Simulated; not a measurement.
Level of theory: DFT PBE, scalar-relativistic, plane waves, PAW. All cells share a 420 eV cutoff and Γ-centred k meshes spaced about 0.3 Å⁻¹ or finer (0.25 for metals, 2π included). Collinear spin where magnetic atoms keep a moment.

A search for MnSi3 relaxed 26 candidates briefly (structure types from databases with the species swapped, cells proposed by chemical analogy and random cells on Wyckoff sites, of up to 16 atoms) and refined the best few, then tested the leader with random kicks, phonons and opposed magnetic orders.

The zero of energy is the elements' standard structures at the same level; no fitted shifts are applied.

Question: Which structure came out lowest?

Answer: Space group P4/mmm (No. 123), tetragonal, a = 2.746 Å, c = 7.461 Å. Around Mn lie 8 Si at 2.36 Å and 4 Mn at 2.75 Å; around Si on a site of symmetry 4mm lie 4 Mn at 2.36 Å, 1 Si at 2.38 Å and 5 Si at 2.70–2.75 Å; Si on a site of symmetry 4/mmm is surrounded by 2 Si at 2.38 Å and 4 Si at 2.75 Å. It came from a random cell (P4/mmm). The next of the refined candidates lies 65 meV/atom higher. Its energy over the elements is −0.10 eV/atom, and it has no gap on the mesh, with no moments. Its phonons show no imaginary mode at Γ, the only point computed. With its atoms moved at random it came back.

Space group P4/mmm (No. 123). a = 2.746 Å, b = 2.746 Å, c = 7.461 Å, α = 90.00°, β = 90.00°, γ = 90.00°
```
atom  site  symmetry       x       y       z
  Mn    1d     4/mmm  0.5000  0.5000  0.5000
  Si    2g       4mm  0.0000  0.0000  0.6808
  Si    1a     4/mmm  0.0000  0.0000  0.0000
```

It is the lowest that this search found, not a proven ground state; larger cells weren't tried, and a mixture of other phases may lie lower. The runs of the search kept here took about 78 CPU minutes on Intel(R) Xeon(R) Platinum 8259CL CPU @ 2.50GHz (Skylake/Cascade Lake), a shared host. Some types were kept out of the candidates beforehand, so the set may lack a known form.
